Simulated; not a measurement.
CoPtO2:
```
CoPtO2
1.0
    1.40453     0.81091     5.90378
   -1.40453     0.81091     5.90378
    0.00000    -1.62181     5.90378
Pt Co O
1 1 2
Cartesian
  0.00000   0.00000   0.00000
  0.00000   0.00000   8.85568
  0.00000   0.00000   1.98779
  0.00000   0.00000  15.72356
```

Relaxed with PBEsol. Special points in fractions of this cell's reciprocal vectors: Γ (0.000, 0.000, 0.000); T (0.500, 0.500, 0.500); H2 (0.821, 0.179, 0.500); H0 (0.500, -0.179, 0.179); L (0.500, 0.000, 0.000); S0 (0.340, -0.340, 0.000); S2 (0.660, 0.000, 0.340); F (0.500, 0.000, 0.500).

List the band energies nearest the Fermi level at these points for DFT-PBEsol with PAW potentials.

In eV from the Fermi level; about four levels below and three above (degenerate sets whole), none deeper than 8.9 eV; points with the same levels are listed once.

```tsv
k	below	above
Γ	-2.00 -2.00 -1.70 -1.70 -1.56	1.85 1.85 2.77
T	-1.92 -1.92 -0.89 -0.80 -0.80	1.39 1.39 3.98
H2	-2.48 -1.56 -1.36 -0.97	0.45 1.02 1.57
L	-1.53 -1.25 -1.00 -0.03	1.01 1.27 1.29
S0	-2.49 -1.57 -1.36 -0.95	0.43 1.04 1.54
F	-1.92 -1.25 -1.04 -0.03	0.14 1.72 2.23
```

Space group R-3m. The PBEsol relaxation kept the symmetry of its start. The workflow began spin-polarised and lost its moments. The volume moved by -17 % from the start of the relaxation. No Hubbard U is applied. The compound, a delafossite, is a true metal: with an odd number of electrons per cell and no moments, a band must stay partly filled. Spin–orbit coupling is left out wherever it is not named.

Potentials: the later of the program's two PAW sets.
